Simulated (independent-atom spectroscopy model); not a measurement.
## X-ray reflectivity of CaF₂ / MgO

Simulated: specular X-ray reflectivity by Parratt recursion with Névot-Croce roughness and Henke factors; no beam divergence or background; θ is the grazing angle of incidence, not 2θ. Photon energy 8047.8 eV; layers from the top.

```
layer  density (g/cm³)  thickness (nm)  roughness of its top (nm)
 CaF₂             2.93            1.66                       0.55
  MgO             3.58       substrate                       0.12
```

| θ (°) | log₁₀ R |
| --- | --- |
| 0.1 | -0.01 |
| 0.15 | -0.01 |
| 0.2 | -0.02 |
| 0.25 | -0.03 |
| 0.3 | -0.77 |
| 0.35 | -1.32 |
| 0.4 | -1.69 |
| 0.45 | -1.99 |
| 0.5 | -2.24 |
| 0.55 | -2.47 |
| 0.6 | -2.69 |
| 0.65 | -2.88 |
| 0.7 | -3.07 |
| 0.75 | -3.25 |
| 0.8 | -3.42 |
| 0.85 | -3.59 |
| 0.9 | -3.76 |
| 0.95 | -3.92 |
| 1 | -4.08 |
| 1.05 | -4.24 |
| 1.1 | -4.40 |
| 1.15 | -4.55 |
| 1.2 | -4.70 |
| 1.25 | -4.84 |
| 1.3 | -4.97 |
| 1.35 | -5.08 |
| 1.4 | -5.18 |
| 1.45 | -5.26 |
| 1.5 | -5.33 |
| 1.55 | -5.38 |
| 1.6 | -5.42 |
| 1.65 | -5.45 |
| 1.7 | -5.48 |
| 1.75 | -5.50 |
| 1.8 | -5.53 |
| 1.85 | -5.55 |
| 1.9 | -5.58 |
| 1.95 | -5.61 |
| 2 | -5.64 |
| 2.05 | -5.67 |
| 2.1 | -5.71 |
| 2.15 | -5.75 |
| 2.2 | -5.79 |
| 2.25 | -5.83 |
| 2.3 | -5.88 |
| 2.35 | -5.93 |
| 2.4 | -5.98 |
| 2.45 | -6.03 |
| 2.5 | -6.09 |
| 2.55 | -6.15 |

The reflectivity stays below one half from 0.3° on. Away from its ends the grid shows no minima deeper than 0.02 in log₁₀ R, and log₁₀ R is -6.1 at 2.55°.
